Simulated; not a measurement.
FGe2, diamond (111) sheet of 2 bilayers layer (two germanium bilayers with a fluorine atom on top of each outer Ge, on both faces), relaxed and computed with two functionals (plane waves, PAW). The thickness is measured between the outermost nuclei, which are fluorine.

| functional | a (Å) | thickness (Å) |
|---|---|---|
| PBE | ? | ? |
| r²SCAN+D4 | 4.062 | 7.37 |

### Question
Fill in the missing entries.

### Answer

- PBE, a (Å): 4.149
- PBE, thickness (Å): 7.48

All cells were relaxed under the symmetry of their starts (and spin orders); stability against distortions was not tested throughout. Spin–orbit coupling is left out wherever it is not named. Constructed layers (a layer type filled with these elements): FGe2, diamond (111) sheet of 2 bilayers layer; FGe2, diamond (111) sheet of 2 bilayers layer.

Potentials: the later of the program's two PAW sets.

The program is a plane-wave DFT code.
